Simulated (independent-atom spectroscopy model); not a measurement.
Model calculation of the refractive index n = 1 − δ + i β from Henke atomic scattering factors, independent atoms; the tables cover 30 eV to 30 keV.

The intended calculation: Li₄Bi₂O₅, density 5.762 g/cm³, photon energy 6930.3 eV.

**Question.** This was typed. What does the program do?

```yaml
formula: Li4Bi2O5
density: 5762   # g/cm3
photon_energy: 6930.3   # eV
```

**Answer.** It runs and returns δ = 2.002e-02, β = 2.246e-03. The density was typed in kg/m³, 1000 times too large, and δ and β scale with it. The sound input gives δ = 2.002e-05 and β = 2.246e-06.
